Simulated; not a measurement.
Consider the following.

BeTe:
Space group Fm-3m (No. 225); a = b = c = 5.3601 Å, α = β = γ = 90.00°

```json
[
 {"atom": "Be", "site": "4a", "symmetry": "m-3m", "x": "0.0000", "y": "0.0000", "z": "0.0000"},
 {"atom": "Te", "site": "4b", "symmetry": "m-3m", "x": "0.5000", "y": "0.5000", "z": "0.5000"}
]
```
(The calculation used a cell of 2 atoms; values per cell refer to that cell.)

This is the PBE-relaxed structure.

Task: All from plane-wave PAW PBE, unless another level is named. Give the electronic character.

Result: metallic (no gap).

Task: What about the density of states at the Fermi level?

Result: 0.32 states/eV per atom (mean over ±0.08 eV).

Task: Give the formation energy from the elements (no fitted shifts).

Result: 0.15 eV/atom.

The start of the workflow was typed in or built on a structure type; neither database checked (COD, Materials Project) lists it. COD files the formula under space group No. 216, so this cell is another polymorph or a model. Its standing as an ambient phase is unchecked. The cell was relaxed with PBE under the symmetry of its start; its stability against distortions is not shown here. Its formation energy is positive at this level, so the cell may be metastable or incomplete. The references are the lowest solids computed at this level, not always the standard phases. Scalar-relativistic: spin–orbit coupling is off unless named, which matters more the heavier the elements.

Potentials: the earlier of the program's two PAW sets.
